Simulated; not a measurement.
ScN₄Si₂:
```yaml
crystal:
  lattice:
    - [2.96354, 0.00000, 0.00000]
    - [-1.48177, 2.56650, 0.00000]
    - [0.00000, 0.00000, 40.00000]
  atoms:
    - { symbol: N, position: [0.33333, 0.66667, 0.41254] }
    - { symbol: Si, position: [0.66667, 0.33333, 0.42461] }
    - { symbol: N, position: [0.66667, 0.33333, 0.46818] }
    - { symbol: Sc, position: [0.00000, 0.00000, 0.50000] }
    - { symbol: N, position: [0.33333, 0.66667, 0.53182] }
    - { symbol: Si, position: [0.33333, 0.66667, 0.57539] }
    - { symbol: N, position: [0.66667, 0.33333, 0.58746] }
```
Free-standing layer in the xy plane with vacuum along z and no interaction between images.

Relaxed with r²SCAN+D4.

Question: All from r²SCAN+D4 in a plane-wave PAW code, unless another level is named. Give the electronic character.

Answer: metallic.

Question: Give the work function.

Answer: 7.16 eV.

Space group P-3m1 (MA2Z4 (octahedral core, outer Z over the far inner Z)-type). The layer was typed in or built on a layer type; whether it exists free-standing was not checked. Symmetry was held in the r²SCAN+D4 relaxation; whether a distortion lowers the energy is not shown. The workflow began spin-polarised and lost its moments. The cell computed holds one formula unit, so antiferromagnetic order between neighbouring cells was not within reach.

Potentials: the later of the program's two PAW sets.
